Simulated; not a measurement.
# What DFT gives for ScPt3

```xyz
4
Lattice="4.0387 0.0000 0.0000 0.0000 4.0387 0.0000 0.0000 0.0000 4.0387" Properties=species:S:1:pos:R:3 pbc="T T T"
Pt    0.0000    2.0193    2.0193
Pt    2.0193    0.0000    2.0193
Pt    2.0193    2.0193    0.0000
Sc    0.0000    0.0000    0.0000
```

Level: r2SCAN, no spin polarisation; 500 eV; 6×6×6 Γ-centred mesh; gaussian occupations (width 0.0161 eV); the program, fixed geometry.

At the Fermi level: It is a metal, with about 2.8 states/eV a cell as the mean within 0.25 eV of the Fermi level, mostly Pt d (83 %).
Forces: The forces vanish by the symmetry of the sites.
Contacts: Pt–Pt at 2.86 Å: least valence density 0.34 e/Å³ and ELF 0.31 there. Pt–Sc at 2.86 Å: least valence density 0.21 e/Å³ and ELF 0.09 there. These are pseudo-fields; inside the PAW spheres they differ from the all-electron ones.
Stress: The pressure is -8.7 GPa (compression positive), so with the atoms held at these fractions the cell would first shrink.
Charges: Bader charges in e: Sc +1.74, Pt -0.58. In the mean Sc gives up most and Pt takes most.

Origin: a known structure type with other elements, at an estimated volume, so it need not be a known compound.

Run time: the run behind this (4 atoms in its input) took 34 s of wall time on one thread (processor not recorded). The program was a development build.
